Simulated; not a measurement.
In HSE06 (plane waves, PAW), CdSe in the hexagonal phase (P6_3mc; Cd on 2a, Cd on 2b, Se on 2a, Se on 2b) relaxes to a = 4.347 Å, c = 14.181 Å. Cd on 2a has 4 nearest neighbours from 2.66 Å (tetrahedral); Cd on 2b has 4 nearest neighbours from 2.66 Å (tetrahedral); Se on 2a has 4 nearest neighbours from 2.66 Å (tetrahedral); Se on 2b has 4 nearest neighbours from 2.66 Å (tetrahedral).

The Kohn–Sham gap is 1.50 eV (direct). The valence maximum lies at Γ and the conduction minimum at Γ. Gap from HSE06 with spin–orbit coupling: 1.37 eV (at the special points and the edges found without it).

An equation-of-state fit gives a bulk modulus of 50.2 GPa. Bader charges are Cd +0.83, Se -0.83 e.

The cell is a constructed one: a structure type filled with these elements. Its sites differ from those of the usual phase in this space group: another stacking or structure type. The HSE06 relaxation kept the symmetry of its start; whether a distortion lowers the energy is not shown. The hybrid was solved on a coarse mesh, the path and, where they were found, the r²SCAN edge points; its band edges are the extreme levels among these. Scalar-relativistic: spin–orbit coupling is off unless named, which matters more the heavier the elements.

Potentials: the later of the program's two PAW sets.
